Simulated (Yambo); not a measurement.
## Bethe-Salpeter results for SiO$_{2}$

```xyz
6
Lattice="0.0000 3.6994 3.6994 3.6994 0.0000 3.6994 3.6994 3.6994 0.0000" Properties=species:S:1:pos:R:3 pbc="T T T"
O      2.7745     2.7745     4.6242
O      2.7745     4.6242     2.7745
O      4.6242     4.6242     4.6242
O      4.6242     2.7745     2.7745
Si     5.5490     5.5490     5.5490
Si     3.6994     3.6994     3.6994
```

The geometry is that of Materials Project entry mp-8352, symmetrised and not relaxed again.

BSE in Yambo on PBEsol (Quantum ESPRESSO, PseudoDojo norm-conserving, 84 Ry, no spin-orbit coupling) bands: 8×8×8 mesh, 8 valence and 1 conduction bands, static screening with 53 bands and a 3 Ry block, scissor 2.90 eV, Tamm-Dancoff; field along x.

```csv
state,energy (eV),states within 2 meV,relative strength,class,main transitions
1,7.28,3,0.10,dark,several band pairs
2,8.05,1,< 0.01,dark,VB → CB (85 %)
3,8.06,3,0.02,dark,several band pairs
4,8.08,3,< 0.01,dark,VB → CB (76 %)
5,8.18,2,< 0.01,dark,VB−2 → CB (64 %)
6,8.19,3,1.00,weak,several band pairs
7,8.24,1,< 0.01,dark,VB → CB (98 %)
8,8.28,3,0.02,dark,VB → CB (85 %)
9,8.36,3,< 0.01,dark,VB → CB (64 %)
```

These are vertical excitations (zero momentum). The direct quasiparticle gap on this mesh is 8.48 eV; counted from there, state 1 is bound by 1.20 eV. Convergence with the mesh was not shown.

Spin singlets only. Strengths are relative to the strongest of the lowest states of this run; strong means a line over 3 % of the spectrum's maximum, dark under 0.03 %. Absolute energies carry the error of the G0W0 scissor, whose convergence isn't established.

This is not the ordinary phase of the substance.
